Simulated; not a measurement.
A starting guess for Ir:

```yaml
crystal:
  lattice:
    - [0.00000, 1.92000, 1.92000]
    - [1.92000, 0.00000, 1.92000]
    - [1.92000, 1.92000, 0.00000]
  atoms:
    - { symbol: Ir, position: [0.00000, 0.00000, 0.00000] }
```

Q: What pressure does LDA (plane waves, PAW) find here?

A: -8.8 GPa.

Q: Cell and atoms are relaxed under the start's symmetry. What changes?

A: The volume shrinks by 2.3 % and the energy changes by -9 meV/atom; space group Fm-3m. Structure at the end of this first relaxation, on a 15×15×15 k-mesh:
```yaml
crystal:
  lattice:
    - [0.00000, 1.90525, 1.90525]
    - [1.90525, 0.00000, 1.90525]
    - [1.90525, 1.90525, 0.00000]
  atoms:
    - { symbol: Ir, position: [0.00000, 0.00000, 0.00000] }
```

Symmetry was held in the LDA relaxation. The run is not spin-polarised. Scalar-relativistic: spin–orbit coupling is off unless named, which matters more the heavier the elements.

Potentials: the earlier of the program's two PAW sets. The files were generated under PBE; for other functionals the program regenerates the frozen cores, and for LDA and PBEsol the local potential too.
